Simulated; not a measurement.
Fe₃C:
```yaml
crystal:
  lattice:
    - [4.66592, 0.00000, 0.00000]
    - [-2.33296, 4.04080, 0.00000]
    - [0.00000, 0.00000, 4.31758]
  atoms:
    - { symbol: Fe, position: [0.00000, 0.68358, 0.50000] }
    - { symbol: Fe, position: [0.31642, 0.00000, 0.00000] }
    - { symbol: Fe, position: [0.31642, 0.31642, 0.50000] }
    - { symbol: Fe, position: [0.00000, 0.31642, 0.00000] }
    - { symbol: Fe, position: [0.68358, 0.00000, 0.50000] }
    - { symbol: Fe, position: [0.68358, 0.68358, 0.00000] }
    - { symbol: C, position: [0.66667, 0.33333, 0.75000] }
    - { symbol: C, position: [0.33333, 0.66667, 0.25000] }
```
The run is spin-polarised; directions of the spins, atom by atom: ↑ ↑ ↑ ↑ ↑ ↑ 0 0.

Relaxed with r²SCAN. Special points in fractions of this cell's reciprocal vectors: Γ (0.000, 0.000, 0.000); M (0.500, 0.000, 0.000); K (0.333, 0.333, 0.000); A (0.000, 0.000, 0.500); L (0.500, 0.000, 0.500); H (0.333, 0.333, 0.500).

### Question
List the band energies nearest the Fermi level at these points for r²SCAN (plane waves, PAW).

### Answer
In eV from the Fermi level; about four levels below and three above (degenerate sets whole), none deeper than 8.9 eV; points with the same levels are listed once.

| k | below | above |
|---|---|---|
| Γ ↑ | -1.66 -1.66 -0.47 -0.47 | 0.87 1.10 1.51 1.51 |
| M ↑ | -1.58 -0.76 -0.35 -0.04 | 0.79 1.35 1.74 |
| K ↑ | -1.75 -1.75 -1.74 -1.52 | 0.45 0.45 0.47 |
| A ↑ | -1.92 -1.92 -0.52 -0.52 | 1.41 1.41 1.64 1.64 |
| L ↑ | -1.43 -1.43 -1.16 -1.16 | 1.82 1.82 3.94 3.94 |
| H ↑ | -1.49 -1.49 -1.18 -1.18 | 2.49 2.49 4.02 4.02 |
| Γ ↓ | -0.38 -0.38 -0.29 -0.29 -0.22 | 0.41 0.41 0.88 0.88 |
| M ↓ | -1.05 -0.43 -0.32 -0.21 | 0.66 0.73 0.77 |
| K ↓ | -1.09 -0.50 -0.20 -0.20 | 0.96 1.11 1.11 |
| A ↓ | -0.79 -0.79 -0.32 -0.32 | 0.78 0.78 1.18 1.18 |
| L ↓ | -0.94 -0.94 -0.16 -0.16 | 0.20 0.20 0.38 0.38 |
| H ↓ | -1.37 -1.37 -0.04 -0.04 | 0.16 0.16 0.65 0.65 |

Space group P6_322. The workflow started from a Materials Project entry (that database holds measured and hypothetical structures alike); the Crystallography Open Database copy checked does not list it. COD files the formula under space group No. 62. Its standing as an ambient phase is unchecked. The cell was relaxed with r²SCAN under the symmetry of its start; whether a distortion lowers the energy is not shown. The final state is ferromagnetic, chosen from 5 collinear starts compared on coarse meshes (ties went to the first, and starts can fall back to one state), not a proven ground state. Other orbital occupations within this spin state were not tried.

Potentials: the earlier of the program's two PAW sets. The files were generated under PBE; for other functionals the program regenerates the frozen cores, and for LDA and PBEsol the local potential too.
